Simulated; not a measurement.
W$_{2}$CCl$_{2}$:
```
CELL_PARAMETERS angstrom
      3.09049     0.00000     0.00000
     -1.54524     2.67644     0.00000
      0.00000     0.00000    39.00000
ATOMIC_POSITIONS crystal
  Cl 0.00000 0.00000 0.42177
  W  0.66667 0.33333 0.46994
  C  0.00000 0.00000 0.50000
  W  0.33333 0.66667 0.53006
  Cl 0.00000 0.00000 0.57823
```
The layer is periodic in x and y and isolated along z.

Relaxed with r²SCAN+D4.

Task: All from DFT-r²SCAN+D4 with PAW potentials, unless another level is named. Give the electronic character.

Result: metallic.

Task: What about the work function?

Result: 4.34 eV.

Task: What about the gap with spin–orbit coupling?

Result: none.

Space group P-3m1 (M2XT2 MXene (hcp sites)-type). The layer was typed in or built on a layer type; whether it exists free-standing was not checked. The r²SCAN+D4 relaxation kept the symmetry of its start; whether a distortion lowers the energy is not shown. No spin polarisation was allowed. Scalar-relativistic: spin–orbit coupling is off unless named, which matters more the heavier the elements.

Potentials: the later of the program's two PAW sets.
